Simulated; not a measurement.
RbF:
```cif
data_FRb
_chemical_formula_sum 'Rb1 F1'
_space_group_name_H-M_alt 'P 1'
_space_group_IT_number 1
_cell_length_a 4.06117
_cell_length_b 4.06117
_cell_length_c 4.06117
_cell_angle_alpha 60.000
_cell_angle_beta 60.000
_cell_angle_gamma 60.000
loop_
_space_group_symop_operation_xyz
  'x, y, z'
loop_
_atom_site_label
_atom_site_type_symbol
_atom_site_fract_x
_atom_site_fract_y
_atom_site_fract_z
_atom_site_occupancy
Rb1 Rb 0.00000 0.00000 0.00000 1
F1 F 0.50000 0.50000 0.50000 1
```

Relaxed with PBE.

Task: Decompose the optical modes at the zone centre into irreducible representations, and say which are infrared and Raman allowed.

Result: Point group m-3m: Γ_opt = T1u. Infrared: T1u. Raman: none.

Task: Assign frequencies (DFPT, PBE in a plane-wave PAW code; without the LO–TO term).

Result: T1u 132 cm⁻¹.

Space group Fm-3m (rock salt). Symmetry was held in the PBE relaxation; phonons on a q-mesh show no instability.

Potentials: the later of the program's two PAW sets.
